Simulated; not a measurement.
# A decomposition energy, worked out: Mg2BeS3

The calculation used DFT PBE, scalar-relativistic, plane waves, PAW. Settings: cutoff 420 eV, Γ-centred meshes spaced at most about 0.3 Å⁻¹ (2π included), Gaussian smearing. No spin polarisation.

Energies over the elements count from the elements' standard structures at the same level, with no fitted energy shifts.

Temperature and zero-point effects are left out. No dispersion correction is applied, so the spacing and binding between layers, chains or molecules are poorly described (Mg2BeS3 P-4m2). The reference form of S is held partly by dispersion forces, which this level lacks.

A trial structure of Mg2BeS3 (reached from: Ti2CuSb3 type (P-4m2); relaxed: space group P-4m2 (No. 115), a = 3.416 Å, c = 11.996 Å) has a formation energy of -0.810 eV/atom. At its composition the lowest mixture among the elements and 8 reference phases computed alike (others may be missing) consists of these:

| phase | source | ΔE_f (eV/atom) |
| --- | --- | --- |
| BeS (F-43m) | COD | -1.070 |
| MgS (Fm-3m) | textbook type | -1.444 |

Q: Write the balanced decomposition and find its energy per atom, per formula unit and per mole of formula units.

A: Balancing Mg, Be and S gives Mg2BeS3 → BeS + 2 MgS. The left side holds 6 atoms, and the products take 2/6 (BeS) and 4/6 (MgS) of them. The mixture therefore lies at 2/6 × (-1.070) + 4/6 × (-1.444) = -1.319 eV/atom. The reaction energy is -1.319 − (-0.810) = -0.509 eV/atom. Times 6 atoms that is -3.054 eV per Mg2BeS3, and times 96.485 it is -295 kJ per mole of Mg2BeS3. Decomposition is downhill, so the trial structure is unstable against this mixture.
